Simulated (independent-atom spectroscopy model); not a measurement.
## X-ray reflectivity of Co / WO₃ / LiNbO₃ / Si

Model calculation of the specular X-ray reflectivity by Parratt recursion with Névot-Croce roughness and Henke factors; no beam divergence or background; θ is the grazing angle of incidence, not 2θ. Photon energy 8047.8 eV; layers from the top.

```csv
layer,density (g/cm³),thickness (nm),roughness of its top (nm)
Co,8.23,4.34,0.63
WO₃,6.45,50.7,0.11
LiNbO₃,4.49,6.92,0.46
Si,2.33,substrate,0.11
```

```csv
θ (°),log₁₀ R
0.07,-0.02
0.09,-0.03
0.11,-0.04
0.13,-0.05
0.15,-0.05
0.17,-0.06
0.19,-0.07
0.21,-0.09
0.23,-0.10
0.25,-0.11
0.27,-0.13
0.29,-0.16
0.31,-0.21
0.33,-0.34
0.35,-0.55
0.37,-0.71
0.39,-0.85
0.41,-0.93
0.43,-1.04
0.45,-1.09
0.47,-1.23
0.49,-1.26
0.51,-1.30
0.53,-1.51
0.55,-1.44
0.57,-1.49
0.59,-1.77
0.61,-1.65
0.63,-1.65
0.65,-1.99
0.67,-1.93
0.69,-1.82
0.71,-2.12
0.73,-2.28
0.75,-2.06
0.77,-2.22
0.79,-2.58
0.81,-2.38
0.83,-2.38
0.85,-2.74
0.87,-2.77
0.89,-2.65
0.91,-2.90
0.93,-3.11
0.95,-2.98
0.97,-3.16
0.99,-3.41
1.01,-3.28
1.03,-3.45
1.05,-3.85
```

The reflectivity stays below one half from 0.33° on. Away from its ends the grid shows 8 minima deeper than 0.02 in log₁₀ R, and log₁₀ R is -3.8 at 1.05°. Above the critical angle this step would barely resolve the fastest fringes.
